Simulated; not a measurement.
**CmP₃ (AuCu3-type structure)**

Computed with an electronic-structure code (plane waves, PAW, 420 eV cutoff): PBEsol, scalar-relativistic, collinear spin, 8×8×8 k-mesh, Gaussian smearing of 0.05 eV; PAW files: the program's generated set soft_2.

```cif
data_structure
_symmetry_space_group_name_H-M 'Pm-3m'
_symmetry_Int_Tables_number 221
_cell_length_a 4.0366
_cell_length_b 4.0366
_cell_length_c 4.0366
_cell_angle_alpha 90.000
_cell_angle_beta 90.000
_cell_angle_gamma 90.000
_cell_volume 65.77
loop_
_atom_site_label
_atom_site_type_symbol
_atom_site_symmetry_multiplicity
_atom_site_Wyckoff_symbol
_atom_site_fract_x
_atom_site_fract_y
_atom_site_fract_z
_atom_site_occupancy
Cm1 Cm 1 a 0.00000 0.00000 0.00000 1
P1 P 3 c 0.00000 0.50000 0.50000 1
```

This is a trial structure made by placing the elements on a prototype's sites, so it needn't be the stable form.

Magnetic state: ferromagnetic, site spin moments Cm 6.08; P -0.09 μB.

Problem. Which orbitals carry the states at the Fermi level, and how many states are there?

Solution. Within 0.1 eV of it: P 3p 55 %, Cm 5f 26 %, Cm 6d 9 % (shares among the projected shells). The density of states at the Fermi level is about 1.9 states/eV per cell, averaged over 0.3 eV.

Density of states (tetrahedra, averaged over 0.3 eV; states/eV per cell of 4 atoms; energy in eV from the Fermi level; projections on Löwdin-orthogonalised atomic orbitals, summed over sites):

```tsv
E	total	P 3p	Cm 5f up	Cm 5f down	Cm 6d up	P 3s
-5.80	1.1	0.8	0.0	0.0	0.1	0.1
-5.50	1.4	1.0	0.0	0.0	0.1	0.1
-5.20	1.9	1.4	0.0	0.0	0.1	0.1
-4.90	1.9	1.4	0.0	0.0	0.2	0.1
-4.60	2.5	1.7	0.1	0.0	0.2	0.1
-4.30	2.9	2.0	0.1	0.0	0.3	0.1
-4.00	3.5	2.3	0.2	0.0	0.4	0.1
-3.70	2.8	1.8	0.2	0.0	0.3	0.1
-3.40	3.1	1.7	0.6	0.0	0.3	0.2
-3.10	2.8	1.4	0.9	0.1	0.1	0.2
-2.80	3.8	1.3	1.9	0.1	0.1	0.1
-2.50	4.3	0.6	3.4	0.0	0.1	0.1
-2.20	8.9	0.8	7.8	0.1	0.1	0.1
-1.90	5.7	1.3	3.7	0.2	0.1	0.2
-1.60	3.3	1.0	1.6	0.2	0.1	0.2
-1.30	2.4	1.2	0.5	0.3	0.1	0.2
-1.00	2.3	1.1	0.6	0.2	0.1	0.2
-0.70	2.1	1.1	0.3	0.2	0.1	0.2
-0.40	2.3	1.3	0.3	0.3	0.1	0.2
-0.10	1.9	1.0	0.2	0.3	0.1	0.2
0.20	2.2	1.2	0.2	0.4	0.2	0.2
0.50	2.3	1.1	0.1	0.7	0.1	0.1
0.80	2.3	1.0	0.1	0.9	0.1	0.1
1.10	6.6	1.0	0.1	4.9	0.1	0.1
```

Without a U the 5f levels of Cm lie too near the Fermi level, so their share of the states there, and what hangs on it, is overstated. Scalar-relativistic only: spin–orbit splittings of the heavy atoms' levels are missing. The run wasn't fully tested for a lower electronic state. Site moments are of spin, integrated over atomic spheres. No antiparallel order was tried.

Timing: the run behind this (4 atoms in its input, 2 SCF iterations) took 6.3 s on 4 threads (processor not recorded). The program was a development build.
